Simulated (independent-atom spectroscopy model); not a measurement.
**Ion backscattering of AlSb₅Se₅Cl₄**

Material: AlSb₅Se₅Cl₄, density 3.907 g/cm³ (from a DFT-relaxed cell). Calculated for a thin film: kinematic factor at the mean atomic weight, Rutherford cross section in the laboratory frame with L'Ecuyer screening, area = atoms × cross section. Energy loss, isotope splitting and nuclear resonances are left out, resolution is ideal, and atoms about as light as the ion give no peak.

Conditions: 2 MeV ⁴He ions, scattering angle 150°.

```
energy (keV)  assignment  relative intensity  kinematic factor  cross section (b/sr)
        1145          Al                 1.3            0.5724                 0.242
        1310          Cl                 8.8            0.6549                 0.420
        1655          Se                44.5            0.8275                  1.70
        1769          Sb               100.0            0.8845                  3.83
```

Q: How do the shares of the listed intensity compare with the atomic fractions?

A: Sb: 64.7 % of the intensity, 33.3 % of the atoms; Se: 28.8 % of the intensity, 33.3 % of the atoms; Cl: 5.7 % of the intensity, 26.7 % of the atoms; Al: 0.8 % of the intensity, 6.7 % of the atoms. The Rutherford cross section grows roughly as Z².
